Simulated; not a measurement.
The relaxed structure here is a generated cell of Pb: the first start was made by placing the elements on the sites of a structure type, and the end was not matched to a known phase here, so it may be hypothetical. Known forms of Pb include space group No. 225.

The end point of a relaxation of Pb. Space group I4/mmm (No. 139), AFLOW prototype A_tI2_139_a (A_a). Method: PBEsol (plane waves to 420 eV, PAW, scalar-relativistic).

Space group I4/mmm (No. 139); a = b = 4.120 Å, c = 3.535 Å, α = β = γ = 90.00°

```
atom  site  symmetry       x       y       z
----  ----  --------  ------  ------  ------
Pb      2b     4/mmm  0.0000  0.0000  0.5000
```
(The calculation used a cell of 1 atom; values per cell refer to that cell.)

Volume per atom: 30.01 Å³
Band gap: zero (metallic)
Density of states at the Fermi level: about 0.59 states/eV/atom (0.05 eV Fermi–Dirac broadening, 17×17×17 k-mesh)
Shortest distances: Pb–Pb 3.41 Å
k-mesh: 17×17×17

No spin polarisation in the result.

The run could not lose the symmetry of its start: the end is stationary, and may be a saddle point rather than a minimum.
